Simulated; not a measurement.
Input:

FeI₂:
```cif
data_Fe2I4
_chemical_formula_sum 'Fe2 I4'
_space_group_name_H-M_alt 'P 1'
_space_group_IT_number 1
_cell_length_a 3.90197
_cell_length_b 3.90197
_cell_length_c 13.40361
_cell_angle_alpha 90.000
_cell_angle_beta 90.000
_cell_angle_gamma 120.000
loop_
_space_group_symop_operation_xyz
  'x, y, z'
loop_
_atom_site_label
_atom_site_type_symbol
_atom_site_fract_x
_atom_site_fract_y
_atom_site_fract_z
_atom_site_occupancy
Fe1 Fe 0.00000 0.00000 0.00000 1
I1 I 0.33333 0.66667 0.11959 1
I2 I 0.66667 0.33333 0.38041 1
Fe2 Fe 0.00000 0.00000 0.50000 1
I3 I 0.33333 0.66667 0.61959 1
I4 I 0.66667 0.33333 0.88041 1
```
The run is spin-polarised.

This is the PBEsol-relaxed structure.

All from the unnamed program at the PBEsol level (PAW), unless another level is named. Estimate the magnetic order.

antiferromagnetic.

Space group P-3m1 (CdI2 type). The workflow started from a Materials Project entry (that database holds measured and hypothetical structures alike); the Crystallography Open Database files this formula in space group No. 164, but the cells were not matched. Its standing as an ambient phase is unchecked. The cell was relaxed with PBEsol under the symmetry of its start, as lowered by the spin order; whether a distortion lowers the energy is not shown. The final state is antiferromagnetic, chosen from 5 collinear starts compared on coarse meshes (ties went to the first, and starts can fall back to one state), not a proven ground state. No Hubbard U is applied. A crystal of weakly bound layers computed without a dispersion correction: the cell and the soft elastic constants depend strongly on that. Scalar-relativistic: spin–orbit coupling is off unless named, which matters more the heavier the elements.

Potentials: the later of the program's two PAW sets.
